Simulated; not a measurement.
According to plane-wave PAW r²SCAN, Hf$_{2}$Si in the tetragonal phase (I4/mcm; Hf on 8h, Si on 4a) relaxes to a = 6.559 Å, c = 5.168 Å. Against the elements it lies at -0.79 eV/atom, with no fitted shifts.

Electronic character: metallic (no gap).

The first step of the workflow began from a Materials Project structure, measured or hypothetical; the Crystallography Open Database copy checked does not list it. Whether it is the stable phase at ambient conditions was not checked. The r²SCAN relaxation kept the symmetry of its start; whether a distortion lowers the energy is not shown. No spin polarisation was allowed. The references are the lowest solids computed at this level, not always the standard phases. Scalar-relativistic: spin–orbit coupling is off unless named, which matters more the heavier the elements.

Potentials: the earlier of the program's two PAW sets. The files were generated under PBE; for other functionals the program regenerates the frozen cores, and for LDA and PBEsol the local potential too.
